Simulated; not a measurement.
TiO2:
```
CELL_PARAMETERS angstrom
     -1.86968     1.86968     4.72741
      1.86968    -1.86968     4.72741
      1.86968     1.86968    -4.72741
ATOMIC_POSITIONS crystal
  Ti 0.75000 0.25000 0.50000
  Ti 0.00000 0.00000 0.00000
  O  0.95799 0.45799 0.50000
  O  0.79201 0.79201 0.00000
  O  0.54201 0.04201 0.50000
  O  0.20799 0.20799 0.00000
```

x, y and z are the axes in which the lattice vectors are written.

**Question.** Give the high-frequency dielectric tensor and the Born effective charge tensors of the independent atoms from DFPT, plane-wave PAW LDA.

**Answer.** 
ε∞:
```
6.87  0.00  0.00
0.00  6.87  0.00
0.00  0.00  6.27
```
Z* of atom 1 (Ti), rows: field, columns: displacement, in e:
```
6.56  0.00  0.00
0.00  6.56  0.00
0.00  0.00  5.72
```
Z* of atom 3 (O), rows: field, columns: displacement, in e:
```
-5.43   0.00   0.00
 0.00  -1.13   0.00
 0.00   0.00  -2.86
```

Born charges measure polarisation by displacement and can exceed static charges by far.

Space group I4_1/amd (anatase). Symmetry was held in the LDA relaxation; of distortions, only those at the zone centre were tested. The run is not spin-polarised.

Potentials: the later of the program's two PAW sets.
